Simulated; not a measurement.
Starting cell, Mg$_{2}$Si (antifluorite type, space group Fm-3m):

```xyz
6
Lattice="0.0000 6.3644 6.3644 3.1822 3.1822 6.3644 3.1822 3.1822 0.0000" Properties=species:S:1:pos:R:3 pbc="T T T"
Si     0.0000     0.0000     0.0000
Si     3.1822     6.3644     3.1822
Mg     1.5911     1.5911     1.5911
Mg     1.5911     4.7733     4.7733
Mg     4.7733     4.7733     4.7733
Mg     4.7733     7.9555     7.9555
```

A phonon eigenvector at X = (0.5, 0.5, 0.0) is frozen into this cell: atom i moves by Q times the vector below, so Q is the largest atomic displacement, in Å. The cell is held. (q is in reciprocal vectors of the primitive cell; the cell shown is doubled to hold the pattern.)

```csv
atom,x,y,z
Mg3,0.000,0.000,-1.000
Mg4,0.000,0.000,1.000
Mg5,0.000,0.000,-1.000
Mg6,0.000,0.000,1.000
```

Atoms not listed stay in place.

Level of theory: PBE (plane waves to 420 eV, PAW, scalar-relativistic). k mesh 9×9×9 (Γ-centred), Fermi-Dirac smearing 0.05 eV. The energy includes the smearing's −TS. Mg2Si was relaxed with its symmetry unable to fall. The PAW data are the program's earlier set. The zero of ΔE is the undisplaced structure.

### Question
What ΔE (eV/cell) does the calculation give at Q (Å) = -0.150, -0.120, -0.090, 0.030, 0.060?

### Answer
| Q (Å) | ΔE (eV/cell) |
|---|---|
| -0.150 | 0.0917 |
| -0.120 | 0.0586 |
| -0.090 | 0.0329 |
| 0.030 | 0.0037 |
| 0.060 | 0.0146 |

(A displaced cell: forces are minus the slopes of the energy, force constants its curvatures, and phonons follow from these.)
